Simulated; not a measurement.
Input:

Input:
```yaml
crystal:
  lattice:
    - [0.0, 2.6787323684, 2.6787323684]
    - [2.6787323684, 0.0, 2.6787323684]
    - [2.6787323684, 2.6787323684, 0.0]
  atoms:
    - { symbol: Cu, position: [0.0, 0.0, 0.0] }
    - { symbol: Cl, position: [0.75, 0.75, 0.75] }
kpoints:
  mp_grid: { grid: [7, 7, 7] }
hamiltonian:
  xc: hse06
  pseudopotentials: { kind: paw }
scf:
  n_extra_bands: 6
  occupations: { method: fixed }
output:
  eigenvalues: true
  eigenstates:
    e_range: [-9.0, 9.5]
    kpoints:
      - [0.0, 0.0, 0.0]  # VBM
      - [0.0, 0.0, 0.0]  # CBM
      - [0.0, 0.0, 0.0]  # GAMMA
      - [0.5, 0.0, 0.5]  # X
      - [0.5, 0.5, 0.5]  # L
      - [0.5, 0.25, 0.75]  # W
      - [0.375, 0.375, 0.75]  # K
      - [0.625, 0.25, 0.625]  # U
```

Output (shortened):

```
Pseudopotential: Cu, paw, valence charge 19
Pseudopotential: Cl, paw, valence charge 7
Functional definition: HSE06
davidson cushion auto → on  (no smearing: the cushion is to keep the highest requested band from converging to the state above it …
Crystal: 2 atoms, lattice volume = 38.443 Å³
Basis set: ecut = 420 eV, 749 PW (Γ)
Bands: 19, of which v1, the nominal top of the filled ones, is band 13 counted from 1 (12 counted from 0)
Symmetry: 24 space group operations
Space group: F-43m (ITA 216), of the structure as read, at distance tolerance 3.4e-5 Å
k-points: 20 of 343 (time reversal used)
SCF iter   1: F=—  HF=-7705.422471 eV  |F-HF|=—  |Δ(HF+E_count)|=         —  Δρ=1.55e-3  dr2=6.03e-4  ethr=1.77e-3  ⟨swp⟩=8.1  Hψ=1893  notcnv=0
preconditioner: auto → none
SCF iter   2: F=—  HF=-7705.422895 eV  |F-HF|=—  |Δ(HF+E_count)|=   4.24e-4  Δρ=2.07e-3  dr2=9.65e-4  ethr=2.32e-6  ⟨swp⟩=4.2  Hψ=1404  notcnv=0
iter 3 solved again at ethr=1.00e-7 eV; its pass at ethr=2.32e-6 eV (dr2=2.61e-5 eV) is discarded
SCF iter   3: F=-7705.422675 eV  HF=-7705.422672 eV  |F-HF|=2.39e-6  |Δ(HF+E_count)|=   2.23e-4  Δρ=3.25e-4  dr2=2.61e-5  ethr=1.00e-7  ⟨swp⟩=2.5  Hψ=1869  notcnv=0
SCF 1 stopped early in 3 iterations: F = -7705.422675 eV  dr2 = 2.61e-5
Crystal: 2 atoms, lattice volume = 38.443 Å³
Exchange kernel: α = 0.2500, screened, ω = 0.2079 Å⁻¹, Wigner–Seitz truncation, v(0) = 1046.8719 eV·Å³, q-mesh 7×7×7, nearest image of the exchange supercell L …
Frozen-core exchange: fock
SCF iter   1: F=—  HF=-7705.593688 eV  |F-HF|=—  |Δ(HF+E_count)|=         —  Δρ=3.79e-2  dr2=3.74e-1  ethr=1.00e-6  ⟨swp⟩=7.0  Hψ=1960  notcnv=0
preconditioner: auto → none
SCF iter   2: F=—  HF=-7705.591910 eV  |F-HF|=—  |Δ(HF+E_count)|=   1.78e-3  Δρ=2.96e-2  dr2=2.34e-1  ethr=1.00e-6  ⟨swp⟩=5.5  Hψ=1841  notcnv=0
SCF iter   3: F=—  HF=-7705.513820 eV  |F-HF|=—  |Δ(HF+E_count)|=   7.81e-2  Δρ=6.30e-3  dr2=1.18e-2  ethr=1.00e-6  ⟨swp⟩=5.0  Hψ=1699  notcnv=0
SCF iter   4: F=—  HF=-7705.524373 eV  |F-HF|=—  |Δ(HF+E_count)|=   1.06e-2  Δρ=3.08e-3  dr2=2.64e-3  ethr=1.00e-6  ⟨swp⟩=4.0  Hψ=1421  notcnv=0
SCF iter   5: F=—  HF=-7705.523868 eV  |F-HF|=—  |Δ(HF+E_count)|=   5.04e-4  Δρ=2.02e-4  dr2=2.86e-5  ethr=1.00e-6  ⟨swp⟩=4.0  Hψ=1320  notcnv=0
SCF iter   6: F=—  HF=-7705.524028 eV  |F-HF|=—  |Δ(HF+E_count)|=   1.60e-4  Δρ=2.74e-4  dr2=2.61e-5  ethr=4.25e-8  ⟨swp⟩=4.0  Hψ=1358  notcnv=0
SCF iter   7: F=-7705.524019 eV  HF=-7705.524019 eV  |F-HF|=2.61e-7  |Δ(HF+E_count)|=   8.96e-6  Δρ=3.98e-5  dr2=1.01e-6  ethr=4.25e-8  ⟨swp⟩=3.1  Hψ=1061  notcnv=0
SCF 2 stopped early in 7 iterations: F = -7705.524019 eV  dr2 = 1.01e-6
hybrid outer 1: dexx = +1.329e-2 eV, tail = 6.41e-5 eV
Crystal: 2 atoms, lattice volume = 38.443 Å³
Exchange kernel: α = 0.2500, screened, ω = 0.2079 Å⁻¹, Wigner–Seitz truncation, v(0) = 1046.8719 eV·Å³, q-mesh 7×7×7, nearest image of the exchange supercell L …
Frozen-core exchange: fock
SCF iter   1: F=—  HF=-7705.523847 eV  |F-HF|=—  |Δ(HF+E_count)|=         —  Δρ=1.44e-4  dr2=4.99e-6  ethr=1.23e-6  ⟨swp⟩=3.0  Hψ=906  notcnv=0
preconditioner: auto → none
iter 2 solved again at ethr=1.19e-10 eV; its pass at ethr=1.50e-8 eV (dr2=3.09e-8 eV) is discarded
SCF iter   2: F=—  HF=-7705.523846 eV  |F-HF|=—  |Δ(HF+E_count)|=   5.80e-7  Δρ=2.07e-5  dr2=7.24e-8  ethr=1.19e-10  ⟨swp⟩=3.0  Hψ=2046  notcnv=0
SCF iter   3: F=-7705.523846 eV  HF=-7705.523846 eV  |F-HF|=2.46e-8  |Δ(HF+E_count)|=   3.29e-8  Δρ=1.19e-5  dr2=8.96e-8  ethr=1.19e-10  ⟨swp⟩=3.1  Hψ=1195  notcnv=0
SCF 3 converged in 3 iterations: F = -7705.523846 eV  dr2 = 8.96e-8
hybrid outer 2: dexx = +3.473e-7 eV, tail = 3.27e-7 eV, Δε = 6.87e-3 eV (about 7.31e-4 eV left of the loop's levels)
NSCF: frozen V_eff on 8 k-points
hybrid SCF converged: 2 outer / 10 inner (+3 warm-up), last move |dexx| = 3.47e-7 eV, tail = 3.27e-7 eV
Stability not checked (fock_operator)
Free energy (F): -7705.523846 eV
Frozen-core exchange: fock
Harris-Foulkes:  -7705.523846 eV  (|F-HF|=2.46e-8)
Internal energy: -7705.523846 eV  (E = F + TS)
E sigma→0 (E₀):  -7705.523846 eV
Fermi energy:    6.500912 eV
--- Per-component energies (eV) ---
  E_band       = -576.896302
  E_kinetic    = 463.262751
  E_local      = -5847.344516  (includes V_loc(G=0)·N_el)
  E_nonlocal   = 446.572046
  E_hartree    = 2585.359629
  E_xc         = -155.583499
  E_vxc        = -186.236053  (∫ρ·V_xc dr)
  E_exx        = -125.095899  (= α·E_x^exact, valence–valence)
  E_paw        = -2259.458873  (= ΣΔE_a)
  E_vpaw       = -373.656288  (= ΣTr[D̂ρ^β])
  E_aug_tail   = 0.000377  (compensation charges beyond the density's cutoff)
  E_ewald      = -2812.899445
  E_core_change = -0.336416  (= ΣΔE_core)
  E_smearing   =  0.000000  (= −TS)
  E_closure    =  0.000000  (closes the sum)
  Σ components = -7705.523846   (vs F -7705.523846, Δ=-9.09e-13)
  [band-id]    e_kinetic+e_local+e_nonlocal+2·e_hartree+e_vxc+2·e_exx+e_vpaw+e_augmentation_tail = -576.874225   (vs E_band -576.896302, Δ=2.21e-2)
--- Band table (eV; the first three rows and the last of 20) ---
  k-point 0: bands = ["-109.4480", "-65.3292", "-65.3292", "-65.3292", "-11.6086", "1.3877", "1.3877", "1.3877", "4.5523", "4.5523", "6.5009", "6.5009", "6.5009", "8.9097", "15.1219", "15.1219", "15.1219", "20.0879", "20.0879"]
  k-point 1: bands = ["-109.4480", "-65.3292", "-65.3292", "-65.3292", "-11.5171", "1.0686", "1.4077", "1.4077", "4.5417", "4.5417", "5.9918", "6.3791", "6.3791", "9.7063", "14.7081", "15.3997", "15.3997", "19.4395", "19.4395"]
  k-point 2: bands = ["-109.4481", "-65.3292", "-65.3292", "-65.3292", "-11.3014", "0.4035", "1.4475", "1.4475", "4.5525", "4.5525", "5.2317", "6.0955", "6.0955", "10.8967", "14.5117", "15.6814", "15.6814", "19.4879", "19.4879"]
  k-point 19: bands = ["-109.4481", "-65.3294", "-65.3292", "-65.3289", "-10.9332", "0.4165", "0.6993", "1.4372", "4.3598", "4.5453", "4.7951", "4.9848", "5.4338", "13.0899", "13.8854", "15.7480", "16.8212", "19.6474", "21.2186"]
```

Cost: very roughly 2.6 core-minutes on shared cores.

The points marked VBM and CBM come from a semilocal run.

Symmetry was held in the r²SCAN relaxation; phonons on a q-mesh show no instability. The run is not spin-polarised.

Potentials: the later of the program's two PAW sets.

The program is a plane-wave DFT code.
